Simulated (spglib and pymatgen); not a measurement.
NaMgF3 in Pm-3m

Space group Pm-3m (No. 221); a = b = c = 3.951 Å, α = β = γ = 90.00°

| atom | site | symmetry | x | y | z |
|---|---|---|---|---|---|
| Na | 1a | m-3m | 0.0000 | 0.0000 | 0.0000 |
| Mg | 1b | m-3m | 0.5000 | 0.5000 | 0.5000 |
| F | 3c | 4/mm.m | 0.0000 | 0.5000 | 0.5000 |

Q: How many optical modes are there at Γ, of which symmetry, and which show in IR and Raman spectra?

A: Point group m-3m, 5 atoms in the primitive cell, 15 modes. Γ = 4T1u + T2u. Acoustic: T1u. IR active: 3T1u. Raman active: none. Silent: T2u. (Labels as in phonopy's character tables, standard setting.)

Q: Which tensor components does the point group allow?

A: 
* **Point group**: m-3m
* **Centre of inversion**: yes
* **Chiral (Sohncke) group**: no
* **Spontaneous polarisation**: forbidden
* **Dielectric tensor**: 1 independent; non-zero ε11, ε22, ε33
* **Piezoelectric tensor**: all zero
* **Elastic tensor**: 3 independent; non-zero C11, C12, C13, C22, C23, C33, C44, C55, C66

(Cartesian frame: a along x, b in the xy plane; Voigt indices.)

Coordinates from mp-560399 of the Materials Project (computed, not measured). By spglib and pymatgen, symprec 0.01 Å.
